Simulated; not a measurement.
Input:

ZnO:
```
ZnO
1.0
    0.00000     2.16491     2.16491
    2.16491     0.00000     2.16491
    2.16491     2.16491     0.00000
O Zn
1 1
Cartesian
  0.00000   0.00000   0.00000
  2.16491   2.16491   2.16491
```

This is the PBE-relaxed structure.

Question: All from the unnamed program at the PBE level (PAW), unless another level is named. Predict the weight of the valence-edge state by species (Voronoi cells).

Answer: O 73 %, Zn 27 %.

Question: What about the valence-band maximum?

Answer: at L.

Question: What about the conduction-band minimum?

Answer: at Γ.

Space group Fm-3m (rock salt). This is a known high-pressure phase of the composition, computed here at zero pressure and temperature. Symmetry was held in the PBE relaxation; phonons on a q-mesh show no instability. The volume moved by 21 % from the start of the relaxation.

Potentials: the later of the program's two PAW sets.
